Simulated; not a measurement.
Q: Au2S in space group Pn-3m (No. 224; S on 2a, Au on 4c) is relaxed with DFT-r²SCAN with PAW potentials. What lattice parameters of the conventional cell result?

A: a = 5.279 Å.

Q: Is it a metal or does it have a gap at this level?

A: A gap of 2.44 eV, direct.

The workflow started from a Materials Project entry (that database holds measured and hypothetical structures alike); the Crystallography Open Database files this formula in space group No. 224, but the cells were not matched. Its standing as an ambient phase is unchecked. The cell was relaxed with r²SCAN under the symmetry of its start; its stability against distortions is not shown here. Scalar-relativistic: spin–orbit coupling is off unless named, which matters more the heavier the elements.

Potentials: the earlier of the program's two PAW sets.
